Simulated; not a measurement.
A starting guess for Si$_{2}$Mo:

```xyz
6
Lattice="-3.3345 3.3345 2.6831 3.3345 -3.3345 2.6831 3.3345 3.3345 -2.6831" Properties=species:S:1:pos:R:3 pbc="T T T"
Si     1.0537     4.3882     0.0000
Si     1.0537     2.2808     2.6831
Si     2.2808     1.0537     0.0000
Si     2.2808    -1.0537     2.6831
Mo     0.0000     0.0000     1.3415
Mo     0.0000     0.0000     4.0246
```

What pressure and largest force component does plane-wave PAW PBE find here?

-22.9 GPa and 0.31 eV/Å.

Cell and atoms are relaxed under the start's symmetry. What changes?

The volume shrinks by 22.4 % and the energy changes by -478 meV/atom; space group I4/mcm. Structure at the end of this first relaxation, on a coarse k-mesh:
```xyz
6
Lattice="-2.9982 2.9982 2.5739 2.9982 -2.9982 2.5739 2.9982 2.9982 -2.5739" Properties=species:S:1:pos:R:3 pbc="T T T"
Si     0.8498     3.8480     0.0000
Si     0.8498     2.1485     2.5739
Si     2.1485     0.8498     0.0000
Si     2.1485    -0.8498     2.5739
Mo     0.0000     0.0000     1.2869
Mo     0.0000     0.0000     3.8608
```

The cell is a constructed one: a structure type filled with these elements; neither database checked (COD, Materials Project) lists it. It is not the phase usual at ambient conditions (space group No. 139). The PBE relaxation kept the symmetry of its start; its stability against distortions is not shown here. No spin polarisation was allowed.

Potentials: the later of the program's two PAW sets.
